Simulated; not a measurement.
Relaxed TiPbO3 (cubic perovskite):

```yaml
crystal:
  lattice:
    - [3.96654, 0.00000, 0.00000]
    - [0.00000, 3.96654, 0.00000]
    - [0.00000, 0.00000, 3.96654]
  atoms:
    - { symbol: Pb, position: [0.00000, 0.00000, 0.00000] }
    - { symbol: Ti, position: [0.50000, 0.50000, 0.50000] }
    - { symbol: O, position: [0.00000, 0.50000, 0.50000] }
    - { symbol: O, position: [0.50000, 0.50000, 0.00000] }
    - { symbol: O, position: [0.50000, 0.00000, 0.50000] }
```

In this cell atom 5 (O, nearest neighbour Ti at 1.983 Å; its periodic images, 4.0 Å or more away, move with it) is moved by s along Cartesian x, unit vector (1.000, 0.000, 0.000); all other atoms and the cell stay fixed.

The numbers are results of PBE (plane waves to 420 eV, PAW, scalar-relativistic), not measurements. k mesh 7×7×7 (Γ-centred), Fermi-Dirac smearing 0.05 eV. E stands for the smeared free energy. Spin-orbit coupling is left out, though Pb is heavy. The PAW data are the program's earlier set. This is a high-temperature form of TiPbO3. TiPbO3 is run without spin polarisation. TiPbO3 was relaxed with its symmetry unable to fall. ΔE is measured from the undisplaced structure.

Give the computed ΔE (meV/cell) at s (Å) = -0.590, -0.472, -0.354, -0.118, 0.118, 0.354, 0.472, 0.590.


```json
[
 {"s (Å)": "-0.590", "ΔE (meV/cell)": "688"},
 {"s (Å)": "-0.472", "ΔE (meV/cell)": "419"},
 {"s (Å)": "-0.354", "ΔE (meV/cell)": "225"},
 {"s (Å)": "-0.118", "ΔE (meV/cell)": "23"},
 {"s (Å)": "0.118", "ΔE (meV/cell)": "23"},
 {"s (Å)": "0.354", "ΔE (meV/cell)": "225"},
 {"s (Å)": "0.472", "ΔE (meV/cell)": "419"},
 {"s (Å)": "0.590", "ΔE (meV/cell)": "688"}
]
```

(For displaced atoms, the force is minus the slope of the energy, and its curvature is a force constant, which sets phonon frequencies.)
